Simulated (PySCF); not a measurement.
H2Sb⁺ cation (SMILES [SbH2+], charge +1, run as a closed-shell singlet): properties at several levels of theory

```
quantity                         value                     level  conditions
--------------------------  ----------  ------------------------  ----------
highest occupied level       -17.42 eV      HF/def2-TZVPD, PySCF         [1]
highest occupied level       -13.98 eV     PBE/def2-TZVPD, PySCF         [1]
highest occupied level       -14.25 eV  r2SCAN/def2-TZVPD, PySCF         [1]
mean static polarisability  31.2 bohr³      HF/def2-TZVPD, PySCF         [1]
mean static polarisability  30.8 bohr³     PBE/def2-TZVPD, PySCF         [1]
mean static polarisability  30.4 bohr³  r2SCAN/def2-TZVPD, PySCF         [1]
orbital gap                    9.76 eV      HF/def2-TZVPD, PySCF         [1]
orbital gap                    1.97 eV     PBE/def2-TZVPD, PySCF         [1]
orbital gap                    2.42 eV  r2SCAN/def2-TZVPD, PySCF         [1]
```

[1] gas phase, geometry B3LYP-D3(BJ)/def2-TZVPD.

Levels differ between rows, so values are not all on one footing.
